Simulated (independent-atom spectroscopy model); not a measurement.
Simulated microprobe data: single-scattering Monte Carlo (8000 tracks, Dirac elastic cross sections, Joy-Luo stopping), k-ratios against notional pure-element standards, absorption on the way out, no fluorescence or Coster-Kronig feeding. H to Be give no line.

Task: At 25 keV and take-off angle 52.5° a compound of density 2.188 g/cm³ gives the k-ratios Ca Kα 0.295, Cl Kα 0.617. It holds only these elements. What is its simplest formula?

Result: The composition follows by iterating the matrix correction: CaCl₂, with mass fractions Ca 36.1 %, Cl 63.9 %. The matrix corrections, mass fraction over k-ratio, are Ca 1.22, Cl 1.04; the escaping fractions of the generated X-rays are Ca 0.74, Cl 0.87.

Run: 1.3 s of CPU time on 1 thread of Intel(R) Xeon(R) Processor @ 2.60GHz (shared host), peak memory 0.87 GiB. The time includes the standards where they had not yet been cached.
